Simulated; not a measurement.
ThSi2-type CmSi2

The computed numbers are results of PBE, scalar-relativistic (collinear spin) in a plane-wave PAW code at 420 eV, Γ-centred 10×10×10 mesh, 0.05 eV Gaussian smearing. The datasets are the program's generated set soft_2.

```cif
data_structure
_symmetry_space_group_name_H-M 'P 1'
_symmetry_Int_Tables_number 1
_cell_length_a 7.5742
_cell_length_b 7.5742
_cell_length_c 7.5742
_cell_angle_alpha 148.889
_cell_angle_beta 148.889
_cell_angle_gamma 44.574
_cell_volume 115.66
loop_
_atom_site_label
_atom_site_type_symbol
_atom_site_fract_x
_atom_site_fract_y
_atom_site_fract_z
_atom_site_occupancy
Cm1 Cm 0.00000 0.00000 0.00000 1
Cm2 Cm 0.75000 0.25000 0.50000 1
Si1 Si 0.41667 0.41667 0.00000 1
Si2 Si 0.16667 0.66667 0.50000 1
Si3 Si 0.33333 0.83333 0.50000 1
Si4 Si 0.58333 0.58333 0.00000 1
```

The start was a prototype's sites filled with these elements; the Crystallography Open Database holds the compound in this structure.

Magnetic state: ferromagnetic, site spin moments Cm 6.48; Si -0.07 μB.

Cell and atoms are those of this level's equilibrium.

Path: Γ–X–P–N–Γ–M–S | S0–Γ | X–R | G–M, with Γ = (0.000, 0.000, 0.000), X = (0.000, 0.000, 0.500), P = (0.250, 0.250, 0.250), N = (0.000, 0.500, 0.000), M = (0.500, 0.500, -0.500), S = (0.271, 0.729, -0.271), S0 = (-0.271, 0.271, 0.271), R = (-0.042, 0.042, 0.500), G = (0.500, 0.500, -0.042) in reciprocal vectors of the calculation's cell.

Problem. Is it a metal or an insulator, and if it has a gap, where are the band edges on this path?

Solution. A metal: bands cross the Fermi level.

Levels between -6 and 6 eV from the Fermi level at the path's named points:
```tsv
point	spin	below E_F (eV)	above E_F (eV)
Γ	up	-3.88 -3.88 -3.36 -3.17 -3.14 -3.14 -3.08 -2.79 -2.79 -2.77 -2.77 -2.76 -2.75 -2.62 -2.61 -2.35 -2.26 -2.26 -1.71 -1.71 -1.09 -0.25	0.49 1.09 1.66 2.46 2.46 2.50 2.50 2.99 3.27 3.89 4.04 4.04 5.06
Γ	down	-3.62 -3.62 -3.21 -2.46 -2.34 -2.34 -1.27 -0.66 -0.65	0.09 0.41 0.41 0.45 0.45 0.75 1.06 1.12 1.27 1.27 1.40 1.40 1.69 1.91 2.30 2.35 3.20 3.20 3.25 3.25 3.92 3.98 4.61 4.64 4.64 5.55
X	up	-4.51 -4.51 -3.55 -3.55 -2.79 -2.79 -2.77 -2.77 -2.76 -2.76 -2.67 -2.67 -2.66 -2.66 -2.62 -2.62 -2.59 -2.59 -2.27 -2.27	1.03 1.03 2.49 2.49 3.92 3.92 4.70 4.70 4.78 4.78 5.43 5.43
X	down	-4.45 -4.45 -3.27 -3.27 -2.23 -2.23	0.03 0.03 0.66 0.66 0.92 0.92 0.99 0.99 1.00 1.00 1.11 1.11 1.12 1.12 2.09 2.09 3.15 3.15 4.71 4.71 5.68 5.68 5.73 5.73
P	up	-4.50 -4.50 -3.55 -3.55 -2.78 -2.78 -2.77 -2.77 -2.76 -2.76 -2.68 -2.68 -2.65 -2.65 -2.62 -2.62 -2.59 -2.59 -2.27 -2.27	0.90 0.90 2.90 2.90 3.97 3.97 4.24 4.24 4.73 4.73 5.29 5.29
P	down	-4.45 -4.45 -3.27 -3.27 -2.22 -2.22 -0.07 -0.07	0.77 0.77 0.88 0.88 0.99 0.99 1.01 1.01 1.11 1.11 1.12 1.12 2.04 2.04 3.58 3.58 4.36 4.36 5.35 5.35 5.81 5.81
N	up	-4.65 -4.34 -4.15 -3.01 -2.93 -2.92 -2.79 -2.79 -2.77 -2.72 -2.68 -2.65 -2.60 -2.60 -2.60 -2.54 -2.52 -1.92 -1.20 -1.14 -0.16 -0.07	0.79 2.35 2.37 3.07 3.44 3.57 3.81 4.00 4.27
N	down	-4.48 -4.15 -4.04 -1.98 -1.82 -1.11 -1.05 -0.52	0.34 0.59 0.73 0.92 0.94 1.04 1.11 1.11 1.12 1.16 1.19 1.44 1.49 1.64 1.77 2.79 3.19 3.84 3.97 4.28 4.38 4.77 5.13
M	up	-3.86 -3.86 -2.95 -2.95 -2.92 -2.92 -2.91 -2.91 -2.69 -2.69 -2.69 -2.69 -2.65 -2.65 -2.58 -2.58 -2.29 -2.29 -1.66 -1.66	1.70 1.70 1.95 1.95 2.22 2.22 2.53 2.53 3.45 3.45 4.20 4.20 4.94 4.94 5.75 5.75
M	down	-3.59 -3.59 -2.36 -2.36 -2.17 -2.17 -0.18 -0.18	0.36 0.36 0.76 0.76 0.81 0.81 0.87 0.87 1.21 1.21 1.48 1.48 2.69 2.69 2.73 2.73 3.07 3.07 3.14 3.14 4.35 4.35 4.99 4.99 5.36 5.36
S and S0	up	-5.96 -5.50 -4.14 -3.58 -3.12 -2.95 -2.90 -2.79 -2.79 -2.77 -2.72 -2.65 -2.64 -2.63 -2.61 -2.58 -2.56 -2.47 -2.14 -1.76 -0.72 -0.28	0.25 1.58 1.90 2.10 2.40 3.03 3.72 4.26 4.67 5.03 5.74 5.89
S and S0	down	-5.90 -5.36 -4.03 -3.18 -2.70 -1.85 -1.33 -0.63 -0.09	0.11 0.63 0.71 0.91 0.95 1.02 1.10 1.12 1.13 1.15 1.19 1.36 1.44 1.70 2.22 2.75 2.92 3.10 3.79 4.58 5.14 5.25 5.36
R and G	up	-4.49 -4.49 -3.56 -3.56 -2.79 -2.79 -2.77 -2.77 -2.75 -2.75 -2.67 -2.67 -2.66 -2.66 -2.61 -2.61 -2.59 -2.59 -2.25 -2.25	0.94 0.94 2.60 2.60 3.93 3.93 4.46 4.46 4.76 4.76 5.46 5.46
R and G	down	-4.43 -4.43 -3.28 -3.28 -2.21 -2.21	0.00 0.00 0.67 0.67 0.92 0.92 0.99 0.99 1.00 1.00 1.11 1.11 1.12 1.12 2.04 2.04 3.24 3.24 4.76 4.76 5.20 5.20 5.90 5.90
```

Without a U the 5f levels of Cm lie too near the Fermi level, so their share of the states there, and what hangs on it, is overstated. These numbers lack spin–orbit coupling. The run wasn't fully tested for a lower electronic state. Site moments are of spin, integrated over atomic spheres. The relaxed cell is 7 % larger in volume than the cell of this structure in the Crystallography Open Database (17.96 Å³/atom, 1983).

Timing: a run of the calculation behind this (6 atoms in its input, 3 SCF iterations) took 42 s of wall time on 4 threads of Intel Xeon 6975P-C (Granite Rapids), with a peak memory of 2 GiB. Command: `dft run input.yaml --threads 4 --pin off --max-ram 8192MiB --backend cpu --events-out ev --progress --plain --runs-dir out`. The host was shared, so the time is rough. The program was a development build.
